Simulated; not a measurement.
Phonons of a relaxed structure of AlRh by density-functional perturbation theory (low response-accuracy setting, no LO–TO term) at Γ and zone-boundary points with q components 0 or ½ of the primitive reciprocal vectors. The numbers are results of PBEsol (plane waves to 420 eV, PAW, scalar-relativistic), not measurements. Γ-centred k-mesh 16×16×16, Fermi–Dirac smearing 0.05 eV. The values are rounded to 5 cm⁻¹; in metals and narrow-gap cells they move by 10 % and more with mesh and smearing.

```yaml
crystal:
  lattice:
    - [2.97193, 0.00000, 0.00000]
    - [0.00000, 2.97193, 0.00000]
    - [0.00000, 0.00000, 2.97193]
  atoms:
    - { symbol: Al, position: [0.50000, 0.50000, 0.50000] }
    - { symbol: Rh, position: [0.00000, 0.00000, 0.00000] }
```

Space group Pm-3m (No. 221), CsCl type.

| q | wavenumbers (cm⁻¹; i marks imaginary) |
|---|---|
| Γ | 0 (×3), 290 (×3) |
| X (½, 0, 0) | 140 (×2), 220, 280 (×2), 405 |
| M (½, ½, 0) | 150, 165 (×2), 260, 340 (×2) |
| R (½, ½, ½) | 200 (×3), 335 (×3) |

**Question.** What do these wavenumbers say about the structure?

**Answer.** No instability shows at these points (nothing beyond 15i cm⁻¹, the threshold used here). Other wavevectors were not sampled, so this does not prove stability.

No spin polarisation in the result.

The first start was generated by placing the elements on the sites of a structure type. Materials Project lists a structure of AlRh in the same space group, Pm-3m (No. 221); the sites were not compared with it, nor with measured phases.
